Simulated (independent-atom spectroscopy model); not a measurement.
**X-ray reflectivity of Ga₂O₃ / Al₂O₃ / Si**

Simulated: specular X-ray reflectivity by Parratt recursion with Névot-Croce roughness and Henke factors; no beam divergence or background; θ is the grazing angle of incidence, not 2θ. Photon energy 10000 eV; layers from the top.

```
layer  density (g/cm³)  thickness (nm)  roughness of its top (nm)
Ga₂O₃             5.87             6.3                        0.4
Al₂O₃             3.85            22.7                       0.41
   Si             2.33       substrate                       0.25
```

| θ (°) | log₁₀ R |
| --- | --- |
| 0.08 | 0.00 |
| 0.11 | -0.01 |
| 0.14 | -0.01 |
| 0.17 | -0.01 |
| 0.2 | -0.02 |
| 0.23 | -0.08 |
| 0.26 | -0.82 |
| 0.29 | -0.63 |
| 0.32 | -1.06 |
| 0.35 | -1.32 |
| 0.38 | -1.23 |
| 0.41 | -1.54 |
| 0.44 | -2.03 |
| 0.47 | -1.93 |
| 0.5 | -2.01 |
| 0.53 | -2.54 |
| 0.56 | -2.87 |
| 0.59 | -2.57 |
| 0.62 | -2.78 |
| 0.65 | -3.46 |
| 0.68 | -3.02 |
| 0.71 | -2.81 |
| 0.74 | -3.06 |
| 0.77 | -3.38 |
| 0.8 | -3.04 |
| 0.83 | -2.94 |
| 0.86 | -3.19 |
| 0.89 | -3.52 |
| 0.92 | -3.32 |
| 0.95 | -3.23 |
| 0.98 | -3.50 |
| 1.01 | -4.01 |
| 1.04 | -3.80 |
| 1.07 | -3.68 |
| 1.1 | -4.02 |
| 1.13 | -4.73 |
| 1.16 | -4.16 |
| 1.19 | -4.01 |
| 1.22 | -4.39 |
| 1.25 | -4.71 |
| 1.28 | -4.15 |
| 1.31 | -4.05 |
| 1.34 | -4.35 |
| 1.37 | -4.63 |
| 1.4 | -4.26 |
| 1.43 | -4.15 |
| 1.46 | -4.42 |
| 1.49 | -4.88 |
| 1.52 | -4.59 |
| 1.55 | -4.45 |
| 1.58 | -4.72 |
| 1.61 | -5.47 |
| 1.64 | -5.06 |
| 1.67 | -4.83 |
| 1.7 | -5.14 |
| 1.73 | -6.12 |
| 1.76 | -5.20 |
| 1.79 | -4.98 |
| 1.82 | -5.28 |
| 1.85 | -5.86 |

The reflectivity stays below one half from 0.26° on. Away from its ends the grid shows 14 minima deeper than 0.02 in log₁₀ R, and log₁₀ R is -5.9 at 1.85°.
